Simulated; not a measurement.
According to plane-wave PAW PBE, LiTiSe2 in the trigonal phase (P-3m1; Li on 1b, Ti on 1a, Se on 2d) relaxes to a = 3.637 Å, c = 6.496 Å. Li has 6 nearest neighbours from 2.70 Å (octahedral); Ti has 6 nearest neighbours from 2.61 Å (octahedral); Se has 6 nearest neighbours from 2.61 Å (trigonal prismatic). Against the elements it lies at -119 kJ/mol-atom, with no fitted shifts.

Electronic character: metallic (no gap). The magnetic state found is ferromagnetic. The net moment is 0.13 μB per atom.

The first step of the workflow began from a Materials Project structure, measured or hypothetical; the Crystallography Open Database copy checked does not list it. With Li and Ti taken as one species the cell has the higher symmetry P6_3/mmc, so it may be an ordered model of a mixed-site phase. Its standing as an ambient phase is unchecked. The cell was relaxed with PBE under the symmetry of its start; its stability against distortions is not shown here. Magnetic state: ferromagnetic, chosen from 4 collinear starts compared on coarse meshes (ties went to the first, and starts can fall back to one state), not a proven ground state. No Hubbard U is applied. The compound may be a true metal, but semilocal functionals without U, or a wrong spin order, can also close a gap. The references are the lowest solids computed at this level, not always the standard phases. Spin–orbit coupling is left out wherever it is not named.

Potentials: the later of the program's two PAW sets.
